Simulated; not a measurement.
AlP (NiAs type, space group No. 194), the unnamed program at the PBEsol level (PAW), all energies at zero smearing, with the estimated change up to a 700 eV cutoff added, with one set of potentials and settings (totals compare only within such a set). Cell of 4 atoms (2 Al, 2 P): -2530.795 eV.

| element | reference phase | E (eV/atom) |
|---|---|---|
| Al | Fm-3m, 1 atoms in the cell | -524.5512 |
| P | Cmce, 4 atoms in the cell | -740.0363 |

Formation energy per atom, worked out: (-2530.795 − 2×(-524.5512) − 2×(-740.0363))/4 = -0.405 eV/atom (-39 kJ per mol of atoms), at 0 K, without zero-point energy or fitted corrections.

Space group P6_3/mmc (NiAs type). The start of the workflow was typed in or built on a structure type; neither database checked (COD, Materials Project) lists it. It is not the phase usual at ambient conditions (space group No. 216). The cell was relaxed with PBEsol under the symmetry of its start; of distortions, only those at the zone centre were tested. The references are the lowest solids computed at this level, not always the standard phases.

Potentials: the earlier of the program's two PAW sets. The files were generated under PBE; for other functionals the program regenerates the frozen cores, and for LDA and PBEsol the local potential too.
